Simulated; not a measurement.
A starting guess for MoW:

```xyz
2
Lattice="2.8305 0.0000 0.0000 0.0000 2.8305 0.0000 0.0000 0.0000 3.9229" Properties=species:S:1:pos:R:3 pbc="T T T"
Mo     0.0000     0.0000     0.0000
W      1.4153     1.4153     1.9615
```

Q: What pressure does plane-wave PAW PBE find here?

A: 9.1 GPa.

Q: Cell and atoms are relaxed under the start's symmetry. What changes?

A: The volume grows by 1.5 % and the energy changes by -476 meV/atom; the cell becomes almost cubic, close to the CsCl type (Pm-3m), and the slight difference left between a and c is no evidence of a real tetragonal distortion, since the k-mesh, chosen for the elongated start, is uneven for a cubic cell. Structure at the end of this first relaxation, on a 12×12×9 k-mesh:
```xyz
2
Lattice="3.1694 0.0000 0.0000 0.0000 3.1694 0.0000 0.0000 0.0000 3.1743" Properties=species:S:1:pos:R:3 pbc="T T T"
Mo     0.0000     0.0000     0.0000
W      1.5847     1.5847     1.5872
```

The start of the workflow was typed in or built on a structure type; neither database checked (COD, Materials Project) lists it. Its standing as an ambient phase is unchecked. The cell was relaxed with PBE under the symmetry of its start; its stability against distortions is not shown here. The run is not spin-polarised. Scalar-relativistic: spin–orbit coupling is off unless named, which matters more the heavier the elements.

Potentials: the later of the program's two PAW sets.
